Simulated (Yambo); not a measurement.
Yambo run on CsCdBr3 (cubic perovskite, space group Pm-3m, No. 221). The wavefunctions come from this Quantum ESPRESSO step (LDA, PseudoDojo standard norm-conserving files, scalar-relativistic):

```
&CONTROL
  calculation = 'nscf'
  pseudo_dir = './pseudo'
  outdir = './out'
/
&SYSTEM
  ibrav = 0
  nat = 5
  ntyp = 3
  ecutwfc = 102.0
  ecutrho = 408.0
  occupations = 'fixed'
  force_symmorphic = .true.
  nbnd = 308
/
&ELECTRONS
  conv_thr = 5e-09
  diago_full_acc = .true.
  diago_thr_init = 1e-08
/
ATOMIC_SPECIES
Br 79.9040 Br.upf
Cd 112.4140 Cd.upf
Cs 132.9055 Cs.upf
CELL_PARAMETERS angstrom
  5.530070000000   0.000000000000   0.000000000000
  0.000000000000   5.530070000000   0.000000000000
  0.000000000000   0.000000000000   5.530070000000
ATOMIC_POSITIONS crystal
Br   0.000000000000   0.500000000000   0.500000000000
Br   0.500000000000   0.000000000000   0.500000000000
Br   0.500000000000   0.500000000000   0.000000000000
Cd   0.500000000000   0.500000000000   0.500000000000
Cs   0.000000000000   0.000000000000   0.000000000000
K_POINTS automatic
2 2 2 0 0 0
```

Yambo input:

```
rim_cut
gw0
dyson
el_el_corr
HF_and_locXC
ppa
em1d
RandQpts= 1000000
RandGvec= 1 Ry
EXXRLvcs= 102 Ry
VXCRLvcs= 408 Ry
Chimod= "HARTREE"
% BndsRnXp
 5 | 307 |
%
NGsBlkXp= 8 Ry
% LongDrXp
 1.0 | 1.0 | 1.0 |
%
PPAPntXp= 27.2114 eV
% GbndRnge
 1 | 307 |
%
GTermKind= "BG"
DysSolver= "n"
ExtendOut
% QPkrange
 1 | 1 | 25 | 26 |
 4 | 4 | 25 | 26 |
%
```

k points by index: 1 = Γ, 4 = R.

The o-*.qp file then holds:

```
#    K-point    Band    Eo [eV]    E [eV]    E-Eo [eV]    Vxc [eV]    Vnlxc [eV]    Sc|Eo [eV]    Sc|E [eV]    dSc/dw|Eo [eV]    Re(Z)    Im(Z)
#
    1    25    -0.371687    -1.344599    -0.972912    -12.87076    -16.49785    2.384605    2.654181    -7.538582    0.783059    -0.001613
    1    26    0.503370    1.211270    0.707900    -12.45966    -8.094637    -3.486680    -3.657128    -6.550947    0.805966    -0.001395
    4    25    0.000000    -1.032543    -1.032543    -12.92579    -16.68412    2.440191    2.725792    -7.525532    0.783353    -0.001619
    4    26    4.930315    5.488257    0.557942    -9.489481    -4.878694    -3.927508    -4.052844    -6.111260    0.816601    -0.001337
```
(The two width columns are left out.) Convergence of these settings isn't established.

Spin-orbit coupling is not included.

Geometry of the Materials Project entry, not relaxed at this level.
